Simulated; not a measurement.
SnSe (rock salt)

```xyz
2
Lattice="2.1037 1.2146 3.4346 -2.1037 1.2146 3.4346 0.0000 -2.4291 3.4346" Properties=species:S:1:pos:R:3 pbc="T T T"
Sn     0.0000     0.0000     5.1518
Se     0.0000     0.0000     0.0000
```

This relaxed cell (volume V₀) is scaled evenly in all directions, its shape held. Symmetry pins the atoms to their sites.

These are PBEsol (plane waves to 420 eV, PAW, scalar-relativistic) values and carry that method's errors. k mesh 10×10×10 (Γ-centred), Fermi-Dirac smearing 0.05 eV. The energy includes the smearing's −TS. SnSe was relaxed with its symmetry unable to fall. The relaxation of SnSe began in P3_121 and ended in this group. This is one of several known forms of SnSe; the measured ambient cells at hand have space group No. 62. The zero of ΔE is the relaxed starting cell.

| V (Å³/atom) | ΔE (meV/atom) |
|---|---|
| 24.747 | 18.3 |
| 25.063 | 11.5 |
| 25.379 | 6.3 |
| 25.695 | 2.7 |
| 26.011 | 0.7 |
| 26.327 | 0.0 |
| 26.643 | 0.7 |
| 26.959 | 2.5 |
| 27.274 | 5.6 |
| 27.590 | 9.8 |
| 27.906 | 14.9 |

### Question
What is the fitted pressure derivative B₀′?

### Answer
4.3.

### Question
What bulk modulus B₀ follows from a third-order Birch-Murnaghan fit?

### Answer
55.7 GPa.

(A scan under strain: stresses follow from slopes of the energy per volume, elastic moduli from its curvatures.)
